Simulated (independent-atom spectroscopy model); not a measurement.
## Y₂Th₅O₁₃: photon attenuation

Material: Y₂Th₅O₁₃, density 8.475 g/cm³ (from a DFT-relaxed cell). Computed as the mass-weighted sum of elemental attenuation coefficients from the Elam tables.

```
hν (keV)  μ/ρ (cm²/g)  half-value layer (mm)  photo (%)  coherent (%)  incoherent (%)
    1.93         1603               0.000510       99.4           0.6             0.0
      10        135.5                0.00604       96.8           3.2             0.0
   17.48        83.25                0.00982       97.0           2.9             0.1
      40        15.25                 0.0536       94.0           5.4             0.7
    45.4        11.00                 0.0743       92.9           6.2             0.9
    56.5        6.267                  0.130       90.6           7.7             1.7
     100        1.498                  0.546       80.2          12.8             7.0
   140.5        2.243                  0.365       90.7           4.8             4.5
     150        1.915                  0.427       89.8           5.0             5.2
     511       0.1587                   5.15       50.0           6.4            43.6
```
